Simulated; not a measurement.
## Th3Mg (antiAuCu3 structure)

Computed with an electronic-structure code (plane waves, PAW, 420 eV cutoff): PBEsol, scalar-relativistic, no spin polarisation, 6×6×6 k-mesh, Gaussian smearing of 0.05 eV. The datasets are the program's generated set soft_2.

```cif
data_structure
_symmetry_space_group_name_H-M 'Pm-3m'
_symmetry_Int_Tables_number 221
_cell_length_a 4.8873
_cell_length_b 4.8873
_cell_length_c 4.8873
_cell_angle_alpha 90.000
_cell_angle_beta 90.000
_cell_angle_gamma 90.000
_cell_volume 116.74
loop_
_atom_site_label
_atom_site_type_symbol
_atom_site_symmetry_multiplicity
_atom_site_Wyckoff_symbol
_atom_site_fract_x
_atom_site_fract_y
_atom_site_fract_z
_atom_site_occupancy
Th1 Th 3 c 0.00000 0.50000 0.50000 1
Mg1 Mg 1 a 0.00000 0.00000 0.00000 1
```

The start was a prototype's sites filled with these elements, not a measured cell.

Which orbitals carry the states at the Fermi level, and how many states are there?

Within 0.1 eV of it: Th 6d 63 %, Th 5f 30 % (shares among the projected shells; no valence p shell of Th is among them). The density of states at the Fermi level is about 6.1 states/eV per cell, averaged over 0.3 eV.

Density of states (tetrahedra, averaged over 0.3 eV; states/eV per cell of 4 atoms; energy in eV from the Fermi level):

```
E (eV)   DOS
 -5.20   0.0
 -4.90   0.2
 -4.60   0.3
 -4.30   0.4
 -4.00   0.6
 -3.70   1.0
 -3.40   1.8
 -3.10   2.2
 -2.80   1.4
 -2.50   3.1
 -2.20   1.9
 -1.90   3.2
 -1.60   6.2
 -1.30   6.3
 -1.00   4.6
 -0.70   4.8
 -0.40   4.4
 -0.10   5.4
  0.20   5.3
  0.50   7.1
  0.80   7.3
  1.10   7.1
  1.40   9.9
  1.70  16.3
  2.00  18.8
  2.30  14.8
  2.60  13.0
  2.90  21.4
  3.20  21.5
```

No spin–orbit coupling, a notable omission for heavy elements.

Run time: the PBEsol single point behind this (4 atoms in its input) needed 8.9 s on 4 threads (processor not recorded). The program was a development build.
